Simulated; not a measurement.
Given:

AlN:
```cif
data_Al2N2
_chemical_formula_sum 'Al2 N2'
_space_group_name_H-M_alt 'P 1'
_space_group_IT_number 1
_cell_length_a 3.29235
_cell_length_b 3.29235
_cell_length_c 4.13695
_cell_angle_alpha 90.000
_cell_angle_beta 90.000
_cell_angle_gamma 120.000
loop_
_space_group_symop_operation_xyz
  'x, y, z'
loop_
_atom_site_label
_atom_site_type_symbol
_atom_site_fract_x
_atom_site_fract_y
_atom_site_fract_z
_atom_site_occupancy
Al1 Al 0.33333 0.66667 0.75000 1
Al2 Al 0.66667 0.33333 0.25000 1
N1 N 0.33333 0.66667 0.25000 1
N2 N 0.66667 0.33333 0.75000 1
```

This is the r²SCAN-relaxed structure.

Question: All from the unnamed program at the r²SCAN level (PAW), unless another level is named. Give the Bader charges.

Answer: Al +2.52, N -2.52 e.

Space group P6_3/mmc. The workflow started from a Materials Project entry (that database holds measured and hypothetical structures alike); the Crystallography Open Database copy checked does not list it. It is not the phase usual at ambient conditions (wurtzite, space group No. 186). Symmetry was held in the r²SCAN relaxation; whether a distortion lowers the energy is not shown.

Potentials: the later of the program's two PAW sets.
